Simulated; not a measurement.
ZrO₂:
Space group Pbca (No. 61); a = 5.0986 Å, b = 10.0903 Å, c = 5.2700 Å, α = β = γ = 90.00°

| atom | site | symmetry | x | y | z |
|---|---|---|---|---|---|
| Zr | 8c | 1 | 0.2529 | 0.1156 | 0.0342 |
| O | 8c | 1 | 0.1280 | 0.2103 | 0.3744 |
| O | 8c | 1 | 0.4979 | 0.4778 | 0.2388 |

Relaxed at zero pressure with DFT-r²SCAN with PAW potentials.

### Question
The volume is raised by 6 % and shape and atoms relax at that volume. What pressure results, and how do the axes share the change?

### Answer
-11.7 GPa; a 2.2 %, b 2.0 %, c 1.7 %; the energy rises by 26 meV/atom.

### Question
The gap sampled on the k-mesh is 4.30 eV before. And after?

### Answer
4.05 eV.

### Question
Give the new structure.

### Answer

Space group Pbca (No. 61); a = 5.209 Å, b = 10.293 Å, c = 5.360 Å, α = 90.00°, β = 90.00°, γ = 90.00°

```tsv
atom	site	symmetry	x	y	z
Zr	8c	1	0.2496	0.1162	0.0362
O	8c	1	0.1158	0.2141	0.3676
O	8c	1	0.4997	0.4807	0.2388
```

The phase is kept; no other phase was compared at this pressure.

The workflow started from a Materials Project entry (that database holds measured and hypothetical structures alike); the Crystallography Open Database copy checked does not list it. It is not the phase usual at ambient conditions (space group No. 14). The cell was relaxed with r²SCAN under the symmetry of its start; its stability against distortions is not shown here. The run is not spin-polarised. Spin–orbit coupling is left out wherever it is not named.

Potentials: the earlier of the program's two PAW sets. The files were generated under PBE; for other functionals the program regenerates the frozen cores, and for LDA and PBEsol the local potential too.
